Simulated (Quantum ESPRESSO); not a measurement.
## Quadrupole interaction in K₃BrCl₂

```yaml
crystal:
  lattice:
    - [4.52162, 0.00000, 0.00000]
    - [-2.26081, 3.91584, 0.00000]
    - [0.00000, 0.00000, 11.09133]
  atoms:
    - { symbol: K, position: [0.00000, 0.00000, 0.50000] }
    - { symbol: K, position: [0.33333, 0.66667, 0.17698] }
    - { symbol: K, position: [0.66667, 0.33333, 0.82302] }
    - { symbol: Br, position: [0.00000, 0.00000, 0.00000] }
    - { symbol: Cl, position: [0.33333, 0.66667, 0.66169] }
    - { symbol: Cl, position: [0.66667, 0.33333, 0.33831] }
```
The cell comes from the Materials Project (a computed structure). It is K3BrCl2 in P-3m1; whether this form has been observed was not checked. Stability against distortions was not tested.

Computed: field gradients by a PBE PAW density (pw.x of a modified build of Quantum ESPRESSO, JTH datasets) with the all-electron reconstruction of Petrilli and co-workers, 25 Ha, k-mesh 6×6×2 through Γ.

```
site             site symmetry  Vzz (10²¹ V/m²)   η_Q       ∣C_Q∣ (MHz)
---------------  -------------  ---------------  ----  ----------------
K1 (atom 1)                -3m             0.23  0.00        0.32 (³⁹K)
K2 (atoms 2, 3)             3m        under 0.2     –  under 0.27 (³⁹K)
Br (atom 4)                -3m             1.51  0.00       11.4 (⁷⁹Br)
Cl (atoms 5, 6)             3m            -0.31  0.00       0.61 (³⁵Cl)
```

Quadrupole moments taken as inputs (sizes, barn, from the tables of PySCF and pymatgen): ³⁹K 0.0585, ⁷⁹Br 0.313, ³⁵Cl 0.0817.

Convention: |Vzz| is the largest principal value, η_Q = (Vxx − Vyy)/Vzz, |C_Q| = |eQVzz/h|. Cores are frozen. Against all-electron runs on small test molecules, this scheme's |Vzz| missed by +10 % on K, −5 % on Br, −3 to −9 % on Cl.
